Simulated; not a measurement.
A starting guess for Gd:

```xyz
2
Lattice="3.6400 0.0000 0.0000 -1.8200 3.1523 0.0000 0.0000 0.0000 5.7803" Properties=species:S:1:pos:R:3 pbc="T T T"
Gd     0.0000     2.1016     4.3352
Gd     1.8200     1.0508     1.4451
```
Starting moments (μB, in the order of the atoms Gd Gd): 7.0 7.0.

Task: What pressure does the unnamed program at the r²SCAN level (PAW) find here?

Result: 0.9 GPa.

Task: Cell and atoms are relaxed under the start's symmetry. What changes?

Result: The volume grows by 2.2 % and the energy changes by -4 meV/atom; space group P6_3/mmc. Structure at the end of this first relaxation, on a coarse k-mesh:
```xyz
2
Lattice="3.6393 0.0000 0.0000 -1.8196 3.1517 0.0000 0.0000 0.0000 5.9112" Properties=species:S:1:pos:R:3 pbc="T T T"
Gd     0.0000     2.1011     4.4334
Gd     1.8196     1.0506     1.4778
```

The cell was relaxed with r²SCAN under the symmetry of its start. The runs shown start from the moments given; the last run of the workflow is ferromagnetic, chosen from 3 collinear starts compared on coarse meshes (ties went to the first, and starts can fall back to one state), not a proven ground state. Textbook magnetic order: ferromagnetic. Caveat: open 4f shells can settle in a state that is not the lowest. No Hubbard U is applied. Spin–orbit coupling is left out wherever it is not named.

Potentials: the later of the program's two PAW sets.
